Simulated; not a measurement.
SiC in P6₃/mmc

Space group P6₃/mmc (No. 194); a = 3.1226 Å, b = 3.1226 Å, c = 5.2228 Å, α = 90.00°, β = 90.00°, γ = 120.00°

```json
[
 {"atom": "Si", "site": "2c", "symmetry": "-6m2", "x": "0.3333", "y": "0.6667", "z": "0.2500"},
 {"atom": "C", "site": "2d", "symmetry": "-6m2", "x": "0.6667", "y": "0.3333", "z": "0.2500"}
]
```

Problem. Do the factor-group analysis of the Γ-point phonons.

Solution. Point group 6/mmm, 4 atoms in the primitive cell, 12 modes. Γ = 2B1g + 2E2g + 2A2u + 2E1u. Acoustic: A2u + E1u. IR active: A2u + E1u. Raman active: 2E2g. Silent: 2B1g. (Labels as in phonopy's character tables, standard setting.)

Cell and atoms are relaxed ones (PBE+D3(BJ), not spin-polarised). The cell is a decorated prototype, which may or may not be a known phase. Worked out with spglib and pymatgen to 0.01 Å.
